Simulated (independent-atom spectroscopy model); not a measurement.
# Data sheet for MnAsRu from an independent-atom model

Density 8.658 g/cm³ (from a cell in the Crystallography Open Database); formula mass 231 g/mol; mass fractions Mn 23.8 %, As 32.4 %, Ru 43.8 %.

**Photoelectron survey.** Simulated survey. Each area is atoms × Dirac-Hartree-Slater cross section × dipole angular factor (unpolarised light) × TPP-2M mean free path, with flat transmission and tabulated elemental binding energies, so there are no chemical shifts. The TPP-2M gap parameter is set to 0, which shortens the paths if the solid is an insulator. At this photon energy non-dipole terms are ignored and TPP-2M is extrapolated. Listed are full shells bound by more than 14 eV, with kinetic energy above 150 eV and area above 1 % of the strongest (a doublet is listed only if both partners pass the cuts on binding and kinetic energy, and then whole if its stronger partner passes 1 %); Auger lines and the 2s levels of N, O and F are left out, and shallow levels are bands in real solids.

Conditions: photon energy 2984.3 eV, 90° between source and analyser.

Peaks as binding energy (eV) (assignment, relative intensity): 41.7 (As 3d, 5.1), 43.2 (Ru 4p3/2, 9.1), 46.3 (Ru 4p1/2, 4.9), 47.2 (Mn 3p, 7.5), 75.0 (Ru 4s, 6.0), 82.3 (Mn 3s, 6.7), 141.2 (As 3p3/2, 17.6), 146.2 (As 3p1/2, 9.3), 204.7 (As 3s, 14.2), 280.0 (Ru 3d5/2, 25.8), 284.2 (Ru 3d3/2, 18.1), 461.5 (Ru 3p3/2, 53.6), 483.3 (Ru 3p1/2, 28.2), 586.1 (Ru 3s, 27.7), 638.7 (Mn 2p3/2, 35.7), 649.9 (Mn 2p1/2, 18.7), 769.1 (Mn 2s, 37.1), 1323.6 (As 2p3/2, 100.0), 1359.1 (As 2p1/2, 52.0), 1527.0 (As 2s, 50.8).

**X-ray optical constants.** Computed refractive index n = 1 − δ + iβ (Henke tables, independent atoms, no near-edge structure). The attenuation length counts photoabsorption alone, and no critical angle is given where β exceeds 0.3 δ.

```
hν (eV)          δ          β  attenuation length (μm)  critical angle (°)
    132  2.770e-02  1.662e-02                   0.0450                   –
  676.8  2.243e-03  1.424e-03                    0.102                   –
    746  2.028e-03  1.055e-03                    0.125                   –
  929.7  1.457e-03  5.482e-04                    0.194                   –
 1253.6  7.913e-04  2.045e-04                    0.385                2.28
 4510.8  7.647e-05  9.425e-06                     2.32               0.709
   7890  2.514e-05  1.846e-06                     6.77               0.406
 9251.7  1.830e-05  1.025e-06                     10.4               0.347
12398.4  1.007e-05  6.621e-07                     12.0               0.257
  21000  3.535e-06  9.296e-08                     50.5               0.152
```

The total electron density is 2.30 per Å³.

**Electron-excited X-ray lines.** Line intensities are computed for a thin foil, without absorption or detector efficiency. Only a fixed set of main lines is modelled (Kα, Kβ; from Sc Lℓ, Lη, Lα, Lβ1-4,6,15, Lγ1-3; from Gd Mα and Mβ, which are rough), and Siegbahn partners within 80 eV are merged at their weighted mean. Lines under 0.5 % are left out.

Conditions: 200 keV beam, spectrum up to 20 keV.

| energy (keV) | assignment | relative intensity |
| --- | --- | --- |
| 0.556 | Mn Lℓ | 8.0 |
| 0.568 | Mn Lη | 2.3 |
| 0.637 | Mn Lα1,2 | 60.2 |
| 0.648 | Mn Lβ1 | 18.6 |
| 0.720 | Mn Lβ3,4 | 3.7 |
| 1.120 | As Lℓ | 4.2 |
| 1.155 | As Lη | 1.6 |
| 1.282 | As Lα1,2 | 91.2 |
| 1.317 | As Lβ1 | 38.6 |
| 1.384 | As Lβ3,4 | 5.4 |
| 2.253 | Ru Lℓ | 3.8 |
| 2.382 | Ru Lη | 1.1 |
| 2.558 | Ru Lα1,2 | 100.0 |
| 2.683 | Ru Lβ1 | 36.2 |
| 2.755 | Ru Lβ3,4 | 8.3 |
| 2.763 | Ru Lβ6 | 0.68 |
| 2.836 | Ru Lβ2,15 | 5.5 |
| 2.965 | Ru Lγ1 | 2.0 |
| 3.181 | Ru Lγ2,3 | 1.4 |
| 5.895 | Mn Kα1,2 | 95.3 |
| 6.490 | Mn Kβ1,3 | 12.8 |
| 10.532 | As Kα1,2 | 74.7 |
| 11.724 | As Kβ1,3 | 10.9 |
| 19.150 | Ru Kα2 | 13.5 |
| 19.279 | Ru Kα1 | 25.6 |
